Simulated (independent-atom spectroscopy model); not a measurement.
Model calculation of the angle-resolved photoelectron peak ratio of a uniform film on a substrate, with effective attenuation lengths from TPP-2M inelastic mean free paths (nominal band gaps) corrected for elastic scattering by the single-scattering albedo, Dirac-Hartree-Slater cross sections, magic-angle geometry in the dipole approximation. Angles are from the surface normal. Film PbS (7.02 g/cm³) on SiC (3.21 g/cm³), photon energy 9251.7 eV, peaks Pb 3p3/2 (film) and Si 1s (substrate).

Attenuation lengths: 8.41 nm for the film peak in the film, 9.88 nm for the substrate peak in the film and 11.2 nm in the substrate.

Task: The model is R = R∞·[1 − exp(−d/(L_f cos θ))]/exp(−d/(L_s cos θ)), with L_f and L_s the lengths of the film and substrate peaks in the film, and R∞ = 1.857 the ratio of the two bulk signals. How thick is the film?

```
emission angle (°)  film/substrate ratio
                 0                  12.7
                10                  13.2
                20                  14.7
                30                  18.0
                40                  24.9
                45                  31.4
                50                  42.2
                55                  62.2
```

Result: d = 20 nm. At normal emission 1 − exp(−d/L_f) = 0.907 and exp(−d/L_s) = 0.132, which gives R ≈ 12.7.
